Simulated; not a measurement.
TePt in space group Pmma (No. 51; Pt on 2e, Te on 2f), the unnamed program at the PBEsol level (PAW), all energies at zero smearing, with the estimated change up to a 700 eV cutoff added, with one set of potentials and settings (totals compare only within such a set). Cell of 4 atoms (2 Pt, 2 Te): -38574.188 eV.

| element | reference phase | E (eV/atom) |
|---|---|---|
| Pt | Fm-3m, 1 atoms in the cell | -12385.3838 |
| Te | P3_121, 3 atoms in the cell | -6901.6024 |

Formation energy per atom, worked out: (-38574.188 − 2×(-12385.3838) − 2×(-6901.6024))/4 = -0.054 eV/atom (-5 kJ per mol of atoms), at 0 K, without zero-point energy or fitted corrections.

The start of the workflow was typed in or built on a structure type; neither database checked (COD, Materials Project) lists it. COD files the formula under space group No. 166, 194. Whether it is the stable phase at ambient conditions was not checked. Symmetry was held in the PBEsol relaxation; its stability against distortions is not shown here. The run is not spin-polarised. The volume moved by 16 % from the start of the relaxation. The references are the lowest solids computed at this level, not always the standard phases. Spin–orbit coupling is left out wherever it is not named.

Potentials: the earlier of the program's two PAW sets. The files were generated under PBE; for other functionals the program regenerates the frozen cores, and for LDA and PBEsol the local potential too.
